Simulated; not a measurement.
Task: Ta₂C in space group P-3m1 (No. 164; Ta on 2d, C on 1a) is relaxed with PBEsol in a plane-wave PAW code. What lattice parameters of the conventional cell result?

Result: a = 3.095 Å, c = 4.922 Å.

Task: Give the free coordinates with the occupied sites.

Result: In one choice of origin and axes:

| atom | site | symmetry | x | y | z |
|---|---|---|---|---|---|
| Ta | 2d | 3m. | 0.3333 | 0.6667 | 0.2531 |
| C | 1a | -3m. | 0.0000 | 0.0000 | 0.0000 |

Task: Is it a metal or does it have a gap at this level?

Result: No gap at this level.

The first step of the workflow began from a Materials Project structure, measured or hypothetical; the Crystallography Open Database files this formula in space group No. 164, but the cells were not matched. Its standing as an ambient phase is unchecked. The PBEsol relaxation kept the symmetry of its start; of distortions, only those at the zone centre were tested. The run is not spin-polarised. Spin–orbit coupling is left out wherever it is not named.

Potentials: the later of the program's two PAW sets.
